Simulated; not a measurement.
### Question
LaC2 (MoSi2 or CaC2 type, I4/mmm) is relaxed with the unnamed program at the LDA level (PAW). What lattice parameters of the conventional cell result?

### Answer
a = 3.859 Å, c = 6.495 Å.

### Question
Give the free coordinates with the occupied sites.

### Answer
In one choice of origin and axes:

```
atom  site  symmetry       x       y       z
----  ----  --------  ------  ------  ------
La      2a     4/mmm  0.0000  0.0000  0.0000
C       4e       4mm  0.0000  0.0000  0.4011
```

### Question
Is it a metal or does it have a gap at this level?

### Answer
No gap at this level.

The first step of the workflow began from a Materials Project structure, measured or hypothetical; the Crystallography Open Database files this formula in space group No. 139, but the cells were not matched. Whether it is the stable phase at ambient conditions was not checked. Symmetry was held in the LDA relaxation; its stability against distortions is not shown here. Scalar-relativistic: spin–orbit coupling is off unless named, which matters more the heavier the elements.

Potentials: the later of the program's two PAW sets.
